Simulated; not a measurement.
## LaBe and its competing phases

These are results of an electronic-structure code, DFT PBE, scalar-relativistic, plane waves, PAW, not measurements. Settings: cutoff 420 eV, Γ-centred meshes spaced at most about 0.3 Å⁻¹, and about 0.25 Å⁻¹ or finer for metals (2π included), Gaussian smearing. No spin polarisation.

The zero of energy is the elements' standard structures at the same level; no fitted shifts are applied.

Temperature and zero-point effects are left out.

The competitors are the elements and 1 reference phase of this chemical system (from databases or known types: LaBe13), relaxed at the same level; other known phases may be missing.

The candidate was reached from: CoSb type (P6_3/mmc).

```
La Be
1.0
     5.05988    0.00000    0.00000
    -2.52994    4.38199    0.00000
     0.00000    0.00000    4.13560
La Be
2 2
Direct
  0.33333 0.66667 0.25000
  0.66667 0.33333 0.75000
  0.00000 0.00000 0.00000
  0.00000 0.00000 0.50000
```

The lowest competing mixture at this composition:

```csv
phase,space group,source,share of atoms,ΔE_f (eV/atom)
La,-,element,0.4615,0.000
LaBe13,Fm-3c (No. 226),Materials Project,0.5385,-0.131
```

Question: What are the hull's energy here, the candidate's formation energy and its margin?

Answer: The hull lies at -0.071 eV/atom, the weighted sum of the last column. The candidate has 0.112 eV/atom, which is 183 meV/atom above it. The candidate matches no cell in the subsets of the Crystallography Open Database and the Materials Project at hand. It is metastable at best. Whether it is a true minimum wasn't tested by phonons.
